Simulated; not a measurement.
**Two-dimensional FGe2, first-principles data**

FGe₂:
```yaml
crystal:
  lattice:
    - [4.14851, 0.00000, 0.00000]
    - [-2.07425, 3.59271, 0.00000]
    - [0.00000, 0.00000, 41.00000]
  atoms:
    - { symbol: Ge, position: [0.66667, 0.33333, 0.45176] }
    - { symbol: Ge, position: [0.00000, 0.00000, 0.46963] }
    - { symbol: Ge, position: [0.00000, 0.00000, 0.53037] }
    - { symbol: Ge, position: [0.33333, 0.66667, 0.54824] }
    - { symbol: F, position: [0.66667, 0.33333, 0.40878] }
    - { symbol: F, position: [0.33333, 0.66667, 0.59122] }
```
Free-standing layer in the xy plane with vacuum along z and no interaction between images.

Method: DFT-PBE with PAW potentials. Lattice and atoms are relaxed at this level; other levels are named.

**Structure**

```json
{
  "In-plane lattice": "a = 4.149 Å",
  "distance_between_the_outermost_nuclei": "7.48 Å"
}
```

**Electronic structure**

```json
{
 "electronic_character": "nearly gapless: the filled and empty bands almost touch at Γ, closer than the smearing width, without overlapping on the mesh",
 "work_function": "7.07 eV",
 "Gap with spin–orbit coupling": "about 0.07 eV on the mesh and path"
}
```

**Phonons**

```json
{
  "highest_zone_centre_frequency": "670 cm⁻¹",
  "Dynamical stability at Γ": "no clearly imaginary mode"
}
```

Space group P-3m1 (diamond (111) sheet of 2 bilayers). The layer was typed in or built on a layer type; whether it exists free-standing was not checked. Symmetry was held in the PBE relaxation. Whether bands this close touch, overlap or leave a gap is within the error of a semilocal functional. Phonon frequencies hold no LO–TO term and, with bands this close, can depend on the k-mesh and smearing (Fermi–Dirac, 0.1 eV here). Spin–orbit coupling is left out wherever it is not named.

Potentials: the later of the program's two PAW sets.
